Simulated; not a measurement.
Screening note. At an interface, oxygen moves towards the element that binds it most strongly. Formation energy per oxygen atom ranks the binary oxides, and the reference for it cancels in every difference.

α-quartz SiO2 serves as the reference. Reaction per O atom: the row's oxide plus the reference's other element gives the reference oxide plus the row's element.

Where the numbers come from: ΔH_f: r²SCAN, 0 K, against the elements in the same set-up, no fitted corrections; the partner's electronegativity: pymatgen's element table.

Runs started from generated or typed cells of the structure named: β-Ga2O3; HfO2. No claim is made that these are known or stable phases: ZrO2 (Pnma, oP12); SiO2 (P6₄22, hP9). Over 15 meV/atom above the lowest phase of their formula at hand: ZrO2 (Pnma, oP12) (29 meV/atom, r²SCAN), HfO2 (48 meV/atom, r²SCAN). Known as high-temperature phases, here as static cells: SiO2 (P6₄22, hP9), HfO2. Spin–orbit coupling is left out unless named. ΔH_f counts from the lowest computed solid of each element, oxygen or nitrogen as a molecular crystal: Ga (Cmce), Hf (P6_3/mmc), Li (Fm-3m), O (C2/m, antiferromagnetic), Si (Fd-3m), Zr (P6_3/mmc).

The figures follow from the printed values by these rules: energy per O = ΔH_f × atoms per O; reaction energy = reference − row (positive: the row is not reduced).

| crystal | ΔH_f (eV/atom) | atoms per O | electronegativity of the partner (Pauling) |
|---|---|---|---|
| ZrO2 (Pnma, oP12) | −3.690 | 1.500 | 1.33 |
| Li2O (anti-fluorite) | −1.966 | 3.000 | 0.98 |
| SiO2 (P6₄22, hP9) | −2.984 | 1.500 | 1.90 |
| β-Ga2O3 | −2.063 | 1.667 | 1.81 |
| α-quartz SiO2, reference | −2.994 | 1.500 | 1.90 |
| HfO2 (P4₂/nmc) | −3.727 | 1.500 | 1.30 |

### Question
Apply the constraints the partner's electronegativity below 1.6, reaction energy above 0.52 eV, then choose the oxide with the highest reaction energy.

### Answer
The worked columns:

| crystal | energy per O (eV) | reaction energy (eV) |
|---|---|---|
| ZrO2 (Pnma, oP12) | −5.535 | 1.04 |
| Li2O (anti-fluorite) | −5.898 | 1.41 |
| SiO2 (P6₄22, hP9) | −4.476 | −0.02 |
| β-Ga2O3 | −3.439 | −1.05 |
| α-quartz SiO2, reference | −4.491 | 0.00 |
| HfO2 (P4₂/nmc) | −5.591 | 1.10 |

SiO2 (P6₄22, hP9) fails on the partner's electronegativity (1.90) and reaction energy (−0.02); β-Ga2O3 fails on the partner's electronegativity (1.81) and reaction energy (−1.05); α-quartz SiO2 fails on the partner's electronegativity (1.90) and reaction energy (0.00). Left: Li2O (1.41 ± 0.12), HfO2 (1.10 ± 0.065), ZrO2 (Pnma, oP12) (1.04 ± 0.065). Li2O leads; the reference has 0.00. The ± follows from allowances picked for this note (ΔH_f 0.04 eV/atom, 0.025 eV on the figure itself), carried to first order and added in quadrature, each row's own inputs moving alone; rows tie if closer than their two ± added in quadrature.

Worked for Li2O:

1. energy per O: −1.966 × 3.000 = −5.898 eV
2. reaction energy: (−4.491) − (−5.898) = 1.41 eV

Lower oxides of the row's element, ternary and intermetallic products and entropy are ignored and can undo a positive result. Uncorrected formation energies carry the functional's error for the molecule, which cancels in the reaction energy. Phases over 50 meV/atom above the lowest one at hand were not drawn (by r²SCAN where it compared them, else by the largest value; a layered or molecular lowest phase counts only with a dispersion term); other phases could lie lower still. Values belong to the structures named, which need not be the stable ones; other polymorphs differ. The rows are a sample and no shortlist: familiar crystals first, some related and some not, whatever their agreement with measurement; tables with many equal figures were not kept. Limits of the draw: ΔH_f under −0.1 eV/atom; for ΔH_f, runs without a dispersion term and no Mn. As a rule kept out of such tables: 4f compounds, open-shell compounds run without a Hubbard term, cells found unstable in the tests at hand, cells close to a higher symmetry, and runs set to a pressure or over 12 % in volume from the crystal's fullest run.
